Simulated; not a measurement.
Problem. ZnGeN$_{2}$ in space group Pna2_1 (No. 33; Zn on 4a, Ge on 4a, N on 4a, N on 4a) is relaxed with PBE in a plane-wave PAW code. What lattice parameters of the conventional cell result?

Solution. a = 5.510 Å, b = 6.493 Å, c = 5.248 Å.

Problem. Give the free coordinates with the occupied sites.

Solution. In one choice of origin and axes:

| atom | site | symmetry | x | y | z |
|---|---|---|---|---|---|
| Zn | 4a | 1 | 0.4157 | 0.1247 | 0.4996 |
| Ge | 4a | 1 | 0.0765 | 0.1255 | 0.0002 |
| N | 4a | 1 | 0.0978 | 0.6398 | 0.3919 |
| N | 4a | 1 | 0.0664 | 0.1106 | 0.3593 |

Problem. Is it a metal or does it have a gap at this level?

Solution. A gap of 1.65 eV, direct.

The PBE relaxation kept the symmetry of its start. Spin–orbit coupling is left out wherever it is not named.

Potentials: the earlier of the program's two PAW sets.
